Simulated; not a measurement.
A relaxation of cell and atoms of GeSb2Te4 on the sites of SrAs2S4 (No. 1) with a plane-wave code, at the level PBEsol. It starts from a supercell of the PBEsol minimum, slightly strained and with each coordinate displaced at random by about 0.15 Å.

```yaml
crystal:
  lattice:
    - [6.0879910348, -0.5071894155, 0.1230301983]
    - [-2.2873788974, 6.9004362123, -0.4350071869]
    - [-0.0522833463, -2.1515404096, 5.6682598925]
  atoms:
    - { symbol: Ge, position: [0.7344176311, 0.4249421582, 0.2850148265] }
    - { symbol: Sb, position: [0.5739690559, 0.9996433673, 0.5482241315] }
    - { symbol: Sb, position: [0.2899195145, 0.4666259259, 0.8244661409] }
    - { symbol: Te, position: [0.8168403377, 0.5041711433, 0.8591865233] }
    - { symbol: Te, position: [0.6203162002, 1.004714318, 0.0781101397] }
    - { symbol: Te, position: [0.3506703291, 0.5327718241, 0.3133663279] }
    - { symbol: Te, position: [0.1092334323, 0.0248645842, 0.6301003337] }
kpoints:
  mp_grid: { grid: [4, 4, 4] }
hamiltonian:
  xc: pbesol
scf:
  occupations: { method: fermi_dirac, width: 0.05 }
relax:
  f_tol: 0.01
  cell: {}
  max_steps: 120
```

The trajectory has 10 recorded frames, each with positions in Å and forces in eV/Å. The last, and any step after a large change of cell, is solved on a basis re-selected at its cell; pressure is positive in compression.

Step 1: energy 0.0 meV/atom from step 1, largest force component 0.949 eV/Å, pressure +1.36 GPa
```xyz
7
Lattice="6.0880 -0.5072 0.1230 -2.2874 6.9004 -0.4350 -0.0523 -2.1515 5.6683" Properties=species:S:1:pos:R:3:forces:R:3 pbc="T T T"
Ge    3.4842    1.9466    1.5210    0.7026    0.5316    0.0988
Sb    1.1791    5.4273    2.7432    0.0628    0.5712    0.2237
Sb    0.6546    1.2990    4.5060   -0.1513    0.7500   -0.4573
Te    3.7748    1.2161    4.7513    0.1538    0.0688   -0.0851
Te    1.4742    6.4503    0.0820   -0.0233   -0.1504   -0.1342
Te    0.8998    2.8243    1.5876   -0.6789   -0.8218    0.5488
Te    0.5752   -1.2395    3.5742   -0.0657   -0.9494   -0.1947
```

Step 2: energy -42.2 meV/atom from step 1, largest force component 0.248 eV/Å, pressure -0.96 GPa
```xyz
7
Lattice="6.0601 -0.4960 0.1108 -2.2584 6.9584 -0.4384 -0.0699 -2.1776 5.6817" Properties=species:S:1:pos:R:3:forces:R:3 pbc="T T T"
Ge    3.5838    2.0754    1.5174    0.0975    0.1919    0.0077
Sb    1.1863    5.5426    2.7567   -0.1615   -0.0050   -0.2314
Sb    0.6273    1.3275    4.4454   -0.0306   -0.1363   -0.1470
Te    3.7754    1.2741    4.7257   -0.0401   -0.0180   -0.1141
Te    1.4832    6.5560    0.0711    0.0296   -0.1486    0.1456
Te    0.7966    2.7072    1.6683    0.0508    0.0741    0.2484
Te    0.5441   -1.3822    3.5720    0.0543    0.0419    0.0906
```

Step 3: energy -48.4 meV/atom from step 1, largest force component 0.146 eV/Å, pressure +1.04 GPa
```xyz
7
Lattice="5.9545 -0.5261 0.0618 -2.2565 6.8504 -0.5298 -0.1071 -2.2369 5.5930" Properties=species:S:1:pos:R:3:forces:R:3 pbc="T T T"
Ge    3.5994    2.0890    1.4090   -0.0386    0.1121    0.0666
Sb    1.0524    5.3743    2.5461   -0.0413   -0.0838   -0.0454
Sb    0.5557    1.2481    4.3417    0.0139   -0.0867   -0.1462
Te    3.6386    1.1992    4.5258    0.0089    0.1295    0.0556
Te    1.4313    6.4108   -0.0742    0.0614   -0.0799    0.0077
Te    0.7687    2.5265    1.6084    0.0625    0.0508    0.0942
Te    0.4575   -1.4899    3.5534   -0.0668   -0.0419   -0.0326
```

Q: How does the relaxation go on, and where does it end?

A:
Step 4: energy -52.7 meV/atom from step 1, largest force component 0.113 eV/Å, pressure -0.08 GPa
```xyz
7
Lattice="6.0017 -0.5242 0.0692 -2.2686 6.9076 -0.4936 -0.1006 -2.2204 5.6313" Properties=species:S:1:pos:R:3:forces:R:3 pbc="T T T"
Ge    3.6284    2.1192    1.4394    0.0011   -0.0274   -0.0236
Sb    1.0444    5.4475    2.6210   -0.0268   -0.0148   -0.0528
Sb    0.5702    1.2495    4.3641   -0.0183   -0.0499   -0.1133
Te    3.6859    1.2422    4.5755    0.0092    0.0309    0.0356
Te    1.4652    6.4611   -0.0097    0.0227    0.0434    0.0724
Te    0.8075    2.6101    1.6605    0.0126    0.0041    0.0670
Te    0.4420   -1.4802    3.5641   -0.0005    0.0138    0.0146
```

Step 5: energy -53.1 meV/atom from step 1, largest force component 0.063 eV/Å, pressure -0.12 GPa
```xyz
7
Lattice="5.9905 -0.5478 0.0680 -2.2930 6.8859 -0.4877 -0.0927 -2.2037 5.6688" Properties=species:S:1:pos:R:3:forces:R:3 pbc="T T T"
Ge    3.6162    2.1223    1.4310    0.0089   -0.0153    0.0148
Sb    1.0234    5.4104    2.6397   -0.0230    0.0030   -0.0150
Sb    0.5803    1.2460    4.3602   -0.0257   -0.0461   -0.0634
Te    3.6841    1.2453    4.6169    0.0152   -0.0205    0.0196
Te    1.3987    6.4321    0.0224    0.0316    0.0141    0.0366
Te    0.7933    2.5824    1.6757    0.0137    0.0219    0.0085
Te    0.4401   -1.4981    3.6204   -0.0207    0.0430   -0.0011
```

Step 6: energy -53.7 meV/atom from step 1, largest force component 0.041 eV/Å, pressure -0.04 GPa
```xyz
7
Lattice="5.9951 -0.5515 0.0665 -2.2986 6.8906 -0.4787 -0.0921 -2.1984 5.6536" Properties=species:S:1:pos:R:3:forces:R:3 pbc="T T T"
Ge    3.6334    2.1156    1.4468    0.0090   -0.0214    0.0021
Sb    0.9938    5.4210    2.6487   -0.0114   -0.0208    0.0161
Sb    0.5731    1.2473    4.3207   -0.0263   -0.0020   -0.0410
Te    3.6851    1.2439    4.6218    0.0195   -0.0032   -0.0136
Te    1.4276    6.4334    0.0423    0.0067    0.0204   -0.0040
Te    0.8062    2.5986    1.6625   -0.0101   -0.0056    0.0352
Te    0.4127   -1.4954    3.6001    0.0125    0.0326    0.0052
```

Step 7: energy -53.9 meV/atom from step 1, largest force component 0.029 eV/Å, pressure +0.05 GPa
```xyz
7
Lattice="6.0009 -0.5515 0.0766 -2.3013 6.8927 -0.4796 -0.0824 -2.1971 5.6451" Properties=species:S:1:pos:R:3:forces:R:3 pbc="T T T"
Ge    3.6487    2.1007    1.4571    0.0016    0.0082    0.0047
Sb    0.9829    5.4151    2.6641    0.0275    0.0147    0.0005
Sb    0.5632    1.2639    4.2953    0.0053    0.0135    0.0030
Te    3.6942    1.2441    4.6238   -0.0006    0.0000   -0.0098
Te    1.4513    6.4305    0.0512    0.0013    0.0005    0.0049
Te    0.8126    2.6018    1.6630   -0.0061   -0.0123    0.0008
Te    0.4230   -1.4786    3.5903   -0.0290   -0.0247   -0.0042
```

Step 8 (rejected): energy -53.8 meV/atom from step 1, largest force component 0.031 eV/Å, pressure -0.05 GPa
```xyz
7
Lattice="5.9951 -0.5489 0.0684 -2.2948 6.9012 -0.4839 -0.0917 -2.2062 5.6477" Properties=species:S:1:pos:R:3:forces:R:3 pbc="T T T"
Ge    3.6470    2.1106    1.4488   -0.0094    0.0012   -0.0009
Sb    0.9965    5.4267    2.6550   -0.0307   -0.0184   -0.0056
Sb    0.5659    1.2584    4.2914   -0.0040   -0.0240   -0.0055
Te    3.6853    1.2408    4.6120   -0.0023    0.0012    0.0055
Te    1.4398    6.4422    0.0445    0.0073    0.0002   -0.0006
Te    0.8048    2.6022    1.6604    0.0133    0.0129    0.0060
Te    0.4087   -1.4933    3.5963    0.0257    0.0268    0.0011
```

Step 9: energy -53.9 meV/atom from step 1, largest force component 0.006 eV/Å, pressure 0.00 GPa
```xyz
7
Lattice="5.9984 -0.5519 0.0729 -2.3000 6.8985 -0.4792 -0.0860 -2.1997 5.6456" Properties=species:S:1:pos:R:3:forces:R:3 pbc="T T T"
Ge    3.6472    2.1075    1.4541   -0.0027   -0.0018    0.0001
Sb    0.9861    5.4215    2.6616    0.0012    0.0012   -0.0004
Sb    0.5655    1.2609    4.2959   -0.0015   -0.0007   -0.0049
Te    3.6905    1.2427    4.6164    0.0000    0.0011   -0.0007
Te    1.4471    6.4389    0.0517    0.0009    0.0000    0.0002
Te    0.8085    2.6031    1.6633    0.0020    0.0004    0.0055
Te    0.4147   -1.4847    3.5922    0.0001   -0.0002    0.0001
```

Step 10: energy -53.8 meV/atom from step 1, largest force component 0.006 eV/Å, pressure 0.00 GPa
```xyz
7
Lattice="5.9984 -0.5519 0.0729 -2.3000 6.8985 -0.4792 -0.0860 -2.1997 5.6456" Properties=species:S:1:pos:R:3:forces:R:3 pbc="T T T"
Ge    3.6472    2.1075    1.4541   -0.0027   -0.0018    0.0001
Sb    0.9861    5.4215    2.6616    0.0012    0.0012   -0.0004
Sb    0.5655    1.2609    4.2959   -0.0015   -0.0007   -0.0049
Te    3.6905    1.2427    4.6164    0.0000    0.0012   -0.0007
Te    1.4471    6.4389    0.0517    0.0009    0.0000    0.0002
Te    0.8085    2.6031    1.6633    0.0020    0.0004    0.0055
Te    0.4147   -1.4847    3.5922    0.0001   -0.0002    0.0001
```

In 9 steps the volume changed by -2.6 %; between the first SCF and the last, each on a basis chosen for its cell, the energy fell by 53.8 meV an atom. At the end: the symmetry is P1 (No. 1, triclinic); conventional cell a = 6.024 Å, b = 6.060 Å, c = 7.288 Å, α = 66.4°, β = 66.3°, γ = 88.3°, 31.50 Å³ an atom. Ge has 3 Te at 2.73–2.89 Å; Sb has 6 Te at 2.84–3.28 Å; Sb has 5 Te at 2.84–3.14 Å; Te has 1 Ge at 2.82 Å and 3 Sb at 2.93–3.14 Å; Te has 1 Ge at 2.73 Å and 2 Sb at 2.84–3.28 Å; Te has 1 Ge at 2.89 Å and 3 Sb at 2.97–3.14 Å; Te has 3 Sb at 2.84–3.22 Å.

Command: `dft run input.yaml --threads 4 --pin off --max-ram 4608MiB --backend cpu --events-out ev --progress --plain --runs-dir out`. It took 68 s on 4 threads of Intel(R) Xeon(R) Platinum 8488C (Sapphire Rapids), on a shared host, load about 0.3 per core; peak host memory 0.92 GiB.

No spin polarisation. The prototype was imposed, so other structures may be more stable.
